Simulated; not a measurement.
CrSnS3:
```xyz
10
Lattice="6.2715 0.0000 0.0000 -3.1358 5.4313 0.0000 0.0000 0.0000 32.0000" Properties=species:S:1:pos:R:3 pbc="T T F"
Sn     0.0000     0.0000    17.3445
Sn     0.0000     0.0000    14.6555
Cr     0.0000     3.6209    16.0000
S      1.2365     2.1416    14.4900
S     -1.8993     3.2897    14.4900
S      3.7986     0.0000    14.4900
Cr     3.1358     1.8104    16.0000
S      1.8993     3.2897    17.5100
S     -1.2365     2.1416    17.5100
S      2.4729     0.0000    17.5100
```
The run is spin-polarised; directions of the spins, atom by atom: 0 0 ↑ 0 0 0 ↑ 0 0 0.
The layer is periodic in x and y and isolated along z.

Relaxed with PBE.

Question: All from PBE (plane waves, PAW), unless another level is named. Give the hole effective mass, in the valley at Γ.

Answer: 1.7 mₑ.

Question: Predict the electron affinity (Kohn–Sham).

Answer: 4.82 eV.

Question: Next, the ionisation potential (Kohn–Sham)?

Answer: 5.04 eV.

Space group P-31m (CrSiTe3-type). The layer was typed in or built on a layer type; whether it exists free-standing was not checked. The cell was relaxed with PBE under the symmetry of its start; whether a distortion lowers the energy is not shown. Magnetic state: ferromagnetic, chosen from 4 collinear starts compared on coarse meshes (ties went to the first, and starts can fall back to one state), not a proven ground state. No Hubbard U is applied. Point labels follow the hexagonal cell of the run. Spin–orbit coupling is left out wherever it is not named.

Potentials: the later of the program's two PAW sets.

Edges and masses are those of Kohn–Sham bands, whose gap is no quasiparticle gap.
